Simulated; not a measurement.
Relaxed structure of C2H6 on the (111) surface of HfN, one molecule per 35.3 Å² (the molecule's atoms stand last):

```yaml
crystal:
  lattice:
    - [6.38781, 0.00000, 0.00000]
    - [-3.19391, 5.53201, 0.00000]
    - [0.00000, 0.00000, 26.16393]
  atoms:
    - { symbol: N, position: [0.16667, 0.33333, 0.30576] }
    - { symbol: N, position: [0.16667, 0.83333, 0.30576] }
    - { symbol: N, position: [0.66667, 0.33333, 0.30576] }
    - { symbol: N, position: [0.66667, 0.83333, 0.30576] }
    - { symbol: Hf, position: [0.33333, 0.16667, 0.35560] }
    - { symbol: Hf, position: [0.33333, 0.66667, 0.35560] }
    - { symbol: Hf, position: [0.83333, 0.16667, 0.35560] }
    - { symbol: Hf, position: [0.83333, 0.66667, 0.35560] }
    - { symbol: N, position: [0.50000, 0.50000, 0.40544] }
    - { symbol: N, position: [0.50000, 0.00000, 0.40544] }
    - { symbol: N, position: [0.00000, 0.50000, 0.40544] }
    - { symbol: N, position: [0.00000, 0.00000, 0.40544] }
    - { symbol: Hf, position: [0.66639, 0.33274, 0.45734] }
    - { symbol: Hf, position: [0.66638, 0.83369, 0.45732] }
    - { symbol: Hf, position: [0.16661, 0.33332, 0.45700] }
    - { symbol: Hf, position: [0.16726, 0.83363, 0.45732] }
    - { symbol: N, position: [0.83328, 0.66668, 0.50512] }
    - { symbol: N, position: [0.83110, 0.16551, 0.50523] }
    - { symbol: N, position: [0.33440, 0.66874, 0.50516] }
    - { symbol: N, position: [0.33426, 0.16579, 0.50507] }
    - { symbol: Hf, position: [0.00135, 0.49920, 0.55468] }
    - { symbol: Hf, position: [0.00142, 0.00223, 0.55463] }
    - { symbol: Hf, position: [0.49763, 0.49872, 0.55459] }
    - { symbol: Hf, position: [0.49939, 0.00000, 0.55806] }
    - { symbol: C, position: [0.51570, 0.01004, 0.66930] }
    - { symbol: C, position: [0.73882, 0.18044, 0.69997] }
    - { symbol: H, position: [0.55146, 0.88713, 0.64521] }
    - { symbol: H, position: [0.45683, 0.11397, 0.64467] }
    - { symbol: H, position: [0.35782, 0.89147, 0.69282] }
    - { symbol: H, position: [0.79217, 0.07990, 0.72590] }
    - { symbol: H, position: [0.70722, 0.30595, 0.72298] }
    - { symbol: H, position: [0.89247, 0.28850, 0.67431] }
```

These are results of an electronic-structure code, DFT PBE+D3(BJ), scalar-relativistic, plane waves, PAW, not measurements. Cutoff 420 eV; k points 4×4×1 on the computed 32-atom cell (Γ-centred); Gaussian smearing, width 0.10 eV; no spin polarisation. The cell repeats along c with a dipole correction in the vacuum.

The slab and the molecular layer are also computed alone at these places.

(1) How does the adsorption energy per molecule split into interaction and deformation?

(2) How much charge moves across the plane at z = 15.73 Å, midway between slab and molecule?

(3) How does the density difference (whole less rigid parts, positive where electrons gather), summed over the plane, run along c?

Results:

(1) E_ads = -0.309 eV: interaction of the rigid parts -0.347 eV, deformation of the slab +0.038 eV, deformation of the molecule with its lateral interactions 0.000 eV.

(2) About 0.05 electrons a cell move down to the slab; half the integral of |Δρ| is 0.26 e.

(3)
```csv
z (Å),Δρ (e/Å)
6.10,0.000
6.40,0.000
6.54,0.000
6.83,-0.001
6.98,-0.001
7.27,-0.002
7.41,-0.003
7.70,-0.003
7.85,0.002
8.14,0.006
8.29,0.002
8.58,0.000
8.72,-0.001
9.01,-0.001
9.16,-0.001
9.45,0.001
9.59,0.002
9.88,0.000
10.03,-0.002
10.32,-0.005
10.47,-0.002
10.76,0.004
10.90,0.003
11.19,-0.001
11.48,-0.003
11.63,-0.002
11.92,0.005
12.06,0.006
12.36,0.002
12.50,0.001
12.79,-0.002
12.94,-0.006
13.23,-0.014
13.37,-0.013
13.66,-0.013
13.81,-0.009
14.10,0.007
14.24,0.003
14.54,-0.011
14.68,0.005
14.97,0.064
15.12,0.076
15.41,0.066
15.55,0.061
15.84,0.071
15.99,0.080
16.28,0.082
16.57,0.037
16.72,-0.010
17.01,-0.101
17.15,-0.113
17.44,-0.065
17.59,-0.040
17.88,-0.034
18.02,-0.036
18.31,-0.033
18.46,-0.029
18.75,-0.020
18.90,-0.017
19.19,-0.010
19.33,-0.007
19.62,-0.003
19.77,-0.002
20.06,0.000
20.20,0.000
20.50,0.000
20.64,0.000
20.93,0.000
21.08,0.000
21.37,0.000
```

Wall time of the runs, where recorded: PBE+D3(BJ) cell relaxation (2 atoms), 4.2 s; PBE+D3(BJ) single point (3 runs, 8 to 32 atoms), 3.6 to 54 s each; PBE+D3(BJ) relaxation (4 runs, 8 to 32 atoms), 14 s to 20 min each. They ran on 4 threads of Arm Neoverse V1 or Intel Xeon 6975P-C (Granite Rapids). Launch command of the longest: `dft run input.yaml --threads 4 --pin off --max-ram 10240MiB --backend cpu --events-out ev --progress --plain --runs-dir out`. Each time covers all that its run computed. The hosts were shared with other jobs. The program was a development build.
